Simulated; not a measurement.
**LuC in the antiNiAs structure**

Level of theory: DFT, PBE, scalar-relativistic, no spin polarisation; plane waves to 420 eV with PAW datasets, 10×10×8 k-mesh, Gaussian smearing of 0.05 eV. The datasets are the program's generated set soft_2.

```
Lu C
1.0
     3.59360    0.00000    0.00000
    -1.79680    3.11215    0.00000
     0.00000    0.00000    5.28842
Lu C
2 2
Direct
  0.33333 0.66667 0.25000
  0.66667 0.33333 0.75000
  0.00000 0.00000 0.00000
  0.00000 0.00000 0.50000
```

The start was a prototype's sites filled with these elements, not a measured cell.

Cell and atoms are those of this level's equilibrium.

The cell has space group P6_3/mmc (read at 0.01 Å). In it the stress is 0.00, 0.00, 0.00, 0.00, 0.00, 0.00 GPa and the largest force component 0.000 eV/Å. Each change below starts from this cell, without further relaxation. Stress is in GPa, positive in compression, in the order xx, yy, zz, yz, xz, xy; energies are counted from the cell above and are free energies with the smearing's entropy, which match forces and stress in a metal.

Q: What happens when atom 3 (C) is moved by 0.02 Å along x?

A: The energy changes by 1.1 meV per cell, and the force on it along the shift is -0.108 eV/Å (−F/u = 5.38 eV/Å²). Stress: 0.00, 0.00, 0.02, -0.01, 0.00, 0.00.
| atom | Fx (eV/Å) | Fy | Fz |
| --- | --- | --- | --- |
| Lu1 | 0.049 | -0.002 | 0.002 |
| Lu2 | 0.049 | 0.002 | -0.002 |
| C3 | -0.108 | 0.000 | 0.000 |
| C4 | 0.010 | 0.000 | 0.000 |
In a harmonic crystal the energy would rise by −½F·u = ½ × 5.38 × 0.02² eV = 1.1 meV, which matches.

Q: What happens when atom 1 (Lu) is moved by 0.08 Å along z?

A: The energy changes by 44.3 meV per cell, and the force on it along the shift is -1.107 eV/Å (−F/u = 13.84 eV/Å²). Stress: 0.27, 0.27, 0.18, 0.00, 0.00, 0.00.
```
atom  Fx (eV/Å)     Fy      Fz
 Lu1      0.000  0.000  -1.107
 Lu2      0.000  0.000   0.696
  C3      0.000  0.000   0.180
  C4      0.000  0.000   0.231
```
In a harmonic crystal the energy would rise by −½F·u = ½ × 13.84 × 0.08² eV = 44.3 meV, which matches.

Q: What stress follows from an engineering strain of 2 % in xy, atoms carried along?

A: 0.02, 0.05, 0.03, 0.00, 0.00, -1.52 GPa; the energy changes by 5.6 meV per cell.
```tsv
atom	Fx (eV/Å)	Fy	Fz
Lu1	0.055	-0.003	0.000
Lu2	-0.055	0.003	0.000
C3	0.000	0.000	0.000
C4	0.000	0.000	0.000
```
The change of the stress over the strain gives a clamped-atom stiffness of about 76 GPa for this component.
In a harmonic crystal the energy would rise by V(½Cε² − σ₀ε), with σ₀ the stress of the unstrained cell, = 5.6 meV, which matches.

Q: What stress follows from an engineering strain of -1 % in yz, atoms carried along?

A: 0.01, 0.02, 0.02, 1.07, 0.00, 0.00 GPa; the energy changes by 2.0 meV per cell.
The change of the stress over the strain gives a clamped-atom stiffness of about 107 GPa for this component.
In a harmonic crystal the energy would rise by V(½Cε² − σ₀ε), with σ₀ the stress of the unstrained cell, = 2.0 meV, which matches.

Q: All atoms and the cell are disturbed at random:
```xyz
4
Lattice="3.6308 -0.0070 -0.0166 -1.8214 3.1456 0.0098 -0.0244 0.0026 5.3568" Properties=species:S:1:pos:R:3 pbc="T T T"
Lu   -0.0111    2.1134    1.2719
Lu    1.7633    1.0056    4.0446
C     0.0405    0.0577    0.0211
C    -0.0200   -0.0342    2.6908
```
Give the energy change, the stress and the forces.

A: 120.9 meV per cell; stress -3.45, -3.54, -3.71, -0.24, 0.58, 0.31 GPa.
```
atom  Fx (eV/Å)      Fy      Fz
 Lu1      0.053  -0.090   1.238
 Lu2      0.323   0.363  -0.973
  C3     -0.362  -0.371  -0.154
  C4     -0.014   0.099  -0.111
```

Q: All atoms and the cell are disturbed at random:
```xyz
4
Lattice="3.6194 -0.0476 0.0098 -1.8509 3.1137 -0.0135 0.0144 -0.0147 5.3311" Properties=species:S:1:pos:R:3 pbc="T T T"
Lu   -0.0110    2.0201    1.2982
Lu    1.8138    1.0378    4.0446
C     0.0170    0.0114    0.0726
C    -0.0297   -0.0252    2.5775
```
Give the energy change, the stress and the forces.

A: 94.0 meV per cell; stress -0.75, 2.55, -2.87, 1.29, -0.18, 2.14 GPa.
| atom | Fx (eV/Å) | Fy | Fz |
| --- | --- | --- | --- |
| Lu1 | -0.243 | 0.514 | 0.768 |
| Lu2 | 0.022 | -0.358 | -0.831 |
| C3 | -0.006 | -0.186 | -0.176 |
| C4 | 0.227 | 0.030 | 0.238 |

These numbers lack spin–orbit coupling.

Timing: 7 timed runs behind this (PBE single point; inputs of 4 atoms) took 14 to 59 s of wall time each (median 33 s), on 2 threads of Arm Neoverse V1. Launch command: `dft run input.yaml --threads 2 --pin off --max-ram 2662MiB --backend cpu --events-out ev --progress --plain --runs-dir out`. The hosts were shared with other jobs. The program was a development build.
